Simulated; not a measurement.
HgF₂ (fluorite)

```
HgF2
1.0
    0.00000     5.45310     5.45310
    2.72655     2.72655     5.45310
    2.72655     2.72655     0.00000
Hg F
2 4
Cartesian
  0.00000   0.00000   0.00000
  2.72655   5.45310   2.72655
  4.08982   4.08982   4.08982
  4.08982   6.81637   6.81637
  1.36327   1.36327   1.36327
  1.36327   4.08982   4.08982
```

The atoms are displaced by Q × the pattern below (from a DFPT mode at X = (0.5, 0.5, 0.0), largest move 1; Q in Å), at fixed cell. It is one choice among 2 degenerate patterns. (q is in reciprocal vectors of the primitive cell; the cell shown is doubled to hold the pattern.)

| atom | x | y | z |
|---|---|---|---|
| Hg1 | -0.072 | 0.000 | 0.000 |
| Hg2 | 0.072 | 0.000 | 0.000 |
| F3 | 0.000 | 1.000 | 0.000 |
| F4 | 0.000 | -1.000 | 0.000 |
| F5 | 0.000 | 1.000 | 0.000 |
| F6 | 0.000 | -1.000 | 0.000 |

Level of theory: LDA (plane waves to 420 eV, PAW, scalar-relativistic). k mesh 10×10×10 (Γ-centred), Fermi-Dirac smearing 0.05 eV. Energies are smeared free energies. Stress and pressure are positive under compression. HgF2 was relaxed with its symmetry unable to fall. Spin-orbit coupling is left out, though Hg is heavy. ΔE is measured from the undisplaced structure.

```json
[
 {"Q (Å)": "-0.100", "ΔE (eV/cell)": "0.1605", "−dE/dQ from forces (eV/Å)": "3.272", "P (GPa)": "0.95"},
 {"Q (Å)": "-0.083", "ΔE (eV/cell)": "0.1108", "−dE/dQ from forces (eV/Å)": "2.695", "P (GPa)": "0.66"},
 {"Q (Å)": "-0.067", "ΔE (eV/cell)": "0.0706", "−dE/dQ from forces (eV/Å)": "2.136", "P (GPa)": "0.42"},
 {"Q (Å)": "-0.050", "ΔE (eV/cell)": "0.0396", "−dE/dQ from forces (eV/Å)": "1.590", "P (GPa)": "0.24"},
 {"Q (Å)": "-0.033", "ΔE (eV/cell)": "0.0175", "−dE/dQ from forces (eV/Å)": "1.055", "P (GPa)": "0.11"},
 {"Q (Å)": "-0.017", "ΔE (eV/cell)": "0.0044", "−dE/dQ from forces (eV/Å)": "0.526", "P (GPa)": "0.03"},
 {"Q (Å)": "0.000", "ΔE (eV/cell)": "0.0000", "−dE/dQ from forces (eV/Å)": "0.000", "P (GPa)": "0.00"},
 {"Q (Å)": "0.017", "ΔE (eV/cell)": "0.0044", "−dE/dQ from forces (eV/Å)": "-0.526", "P (GPa)": "0.03"},
 {"Q (Å)": "0.033", "ΔE (eV/cell)": "0.0175", "−dE/dQ from forces (eV/Å)": "-1.055", "P (GPa)": "0.11"},
 {"Q (Å)": "0.050", "ΔE (eV/cell)": "0.0396", "−dE/dQ from forces (eV/Å)": "-1.590", "P (GPa)": "0.24"},
 {"Q (Å)": "0.067", "ΔE (eV/cell)": "0.0706", "−dE/dQ from forces (eV/Å)": "-2.136", "P (GPa)": "0.42"},
 {"Q (Å)": "0.083", "ΔE (eV/cell)": "0.1108", "−dE/dQ from forces (eV/Å)": "-2.695", "P (GPa)": "0.66"},
 {"Q (Å)": "0.100", "ΔE (eV/cell)": "0.1605", "−dE/dQ from forces (eV/Å)": "-3.272", "P (GPa)": "0.95"}
]
```

What the scan shows:

| Quantity | Result |
|---|---|
| Energy at Q = 0.100 Å | 160.5 meV/cell |
| Space group of the distorted cell | Cmcm (No. 63), lowered from Fm-3m |
| Symmetry of the curve | even: the same for both signs |
| Shape of the curve | a single well with its minimum at or next to zero displacement |
| Harmonic wavenumber from the curvature (finite differences) | 331 cm⁻¹ |

The 13 points together took very roughly 8 core-minutes.

(A displaced cell: forces are minus the slopes of the energy, force constants its curvatures, and phonons follow from these.)
